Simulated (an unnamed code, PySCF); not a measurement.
AsF3 (SMILES F[As](F)F): properties at several levels of theory

```csv
quantity,value,level,conditions
dipole moment,2.61 D,"B3LYP/def2-TZVPD, PySCF",[1]
dipole moment,2.56 D,"B3LYP/def2-TZVPD, PySCF",[2]
dipole moment,2.33 D,"PBE/def2-TZVPD, PySCF",[2]
dipole moment,2.38 D,"PBE/def2-TZVPD, PySCF",[1]
highest occupied level,-9.88 eV,"B3LYP/def2-TZVPD, PySCF",[1]
highest occupied level,-9.84 eV,"B3LYP/def2-TZVPD, PySCF",[2]
highest occupied level,-8.58 eV,"PBE/def2-TZVPD, PySCF",[2]
highest occupied level,-8.62 eV,"PBE/def2-TZVPD, PySCF",[1]
mean static polarisability,30.6 bohr³,"B3LYP/def2-TZVPD, PySCF",[1]
mean static polarisability,30.4 bohr³,"B3LYP/def2-TZVPD, PySCF",[2]
mean static polarisability,32.1 bohr³,"PBE/def2-TZVPD, PySCF",[1]
mean static polarisability,31.8 bohr³,"PBE/def2-TZVPD, PySCF",[2]
orbital gap,8.32 eV,"B3LYP/def2-TZVPD, PySCF",[2]
orbital gap,8.29 eV,"B3LYP/def2-TZVPD, PySCF",[1]
orbital gap,6.46 eV,"PBE/def2-TZVPD, PySCF",[1]
orbital gap,6.50 eV,"PBE/def2-TZVPD, PySCF",[2]
atomisation energy De,1369.4 kJ/mol,"RI-MP2/CBS(aug-cc-pVTZ,aug-cc-pVQZ)+[CCSD(T)-MP2]/aug-cc-pVTZ, the unnamed code",[3]
```

[1] gas phase, geometry B3LYP-D3(BJ)/def2-SVP. [2] gas phase, geometry ωB97X-D3(BJ)/def2-SVP. [3] geometry B3LYP-D3(BJ)/def2-TZVP (unnamed code). Frozen core, no spin-orbit coupling.

Levels differ between rows, so values are not all on one footing.
